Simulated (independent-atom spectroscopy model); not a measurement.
# Data sheet for Sc₂FeS₄ from an independent-atom model

Density 3.144 g/cm³ (from a cell in the Crystallography Open Database); formula mass 274 g/mol; mass fractions Sc 32.8 %, Fe 20.4 %, S 46.8 %.

**X-ray fluorescence.** Calculated with the Sherman equation for a thick sample under monochromatic light: primary fluorescence only, ideal detector. Only a fixed set of main lines is modelled (Kα, Kβ; from Sc Lℓ, Lη, Lα, Lβ1-4,6,15, Lγ1-3; from Gd Mα and Mβ, which are rough), and Siegbahn partners within 80 eV are merged at their weighted mean. Lines under 1 keV or 0.3 % are left out.

Conditions: 15 keV photons, incidence 90°, take-off 30° from the surface.

```tsv
energy (keV)	assignment	relative intensity	depth (μm)
2.307	S Kα1,2	6.0	2.8
2.464	S Kβ1,3	0.44	3.4
4.089	Sc Kα1,2	29.1	4.1
4.461	Sc Kβ1,3	4.7	5.2
6.400	Fe Kα1,2	100.0	7.2
7.058	Fe Kβ1,3	17.2	9.2
```

The depth is the 1/e sampling depth of each line in this geometry.

**Photoelectron survey.** Simulated survey. Each area is atoms × Dirac-Hartree-Slater cross section × dipole angular factor (unpolarised light) × TPP-2M mean free path, with flat transmission and tabulated elemental binding energies, so there are no chemical shifts. The TPP-2M gap parameter is set to 0, which shortens the paths if the solid is an insulator. Listed are full shells bound by more than 14 eV, with kinetic energy above 150 eV and area above 1 % of the strongest (a doublet is listed only if both partners pass the cuts on binding and kinetic energy, and then whole if its stronger partner passes 1 %); Auger lines and the 2s levels of N, O and F are left out, and shallow levels are bands in real solids.

Conditions: photon energy 1253.6 eV, 45° between source and analyser.

```
binding energy (eV)  assignment  relative intensity
               28.3       Sc 3p                20.2
               51.1       Sc 3s                10.2
               52.7       Fe 3p                24.1
               91.3       Fe 3s                 8.8
              162.5     S 2p3/2                68.4
              163.6     S 2p1/2                34.9
              230.9        S 2s                64.5
              398.7    Sc 2p3/2               100.0
              403.6    Sc 2p1/2                51.2
              498.0       Sc 2s                50.2
              706.8    Fe 2p3/2                87.8
              719.9    Fe 2p1/2                44.6
              844.6       Fe 2s                24.1
```

**X-ray optical constants.** With n = 1 − δ + iβ, δ and β are computed by summing Henke factors over the formula unit; they are rough near edges. The attenuation length counts photoabsorption alone, and no critical angle is given where β exceeds 0.3 δ.

```tsv
hν (eV)	δ	β	attenuation length (μm)	critical angle (°)
277	4.457e-03	3.180e-03	0.112	–
524.9	1.787e-03	8.760e-04	0.215	–
605	1.403e-03	5.633e-04	0.289	–
1486.7	2.733e-04	3.782e-05	1.75	1.34
8047.8	9.775e-06	6.341e-07	19.3	0.253
8840	8.140e-06	4.472e-07	25.0	0.231
9251.7	7.441e-06	3.773e-07	28.3	0.221
9690	6.789e-06	3.172e-07	32.1	0.211
10500	5.786e-06	2.342e-07	40.1	0.195
22162.9	1.290e-06	1.292e-08	345	0.0920
```

The total electron density is 0.912 per Å³.

**Photon attenuation.** Computed as the mass-weighted sum of elemental attenuation coefficients from the Elam tables.

```tsv
hν (keV)	μ/ρ (cm²/g)	half-value layer (mm)	photo (%)	coherent (%)	incoherent (%)
5.36	332.2	0.00664	99.5	0.5	0.0
8.048	164.0	0.0134	99.3	0.7	0.1
10	90.91	0.0243	98.9	1.0	0.1
15	29.40	0.0750	97.8	1.8	0.4
17.48	19.07	0.116	97.1	2.3	0.6
30	4.102	0.537	91.8	4.8	3.4
200	0.1337	16.5	8.1	5.1	86.8
403	0.09425	23.4	1.5	1.9	96.7
460	0.08879	24.8	1.1	1.5	97.4
511	0.08468	26.0	0.9	1.3	97.8
```
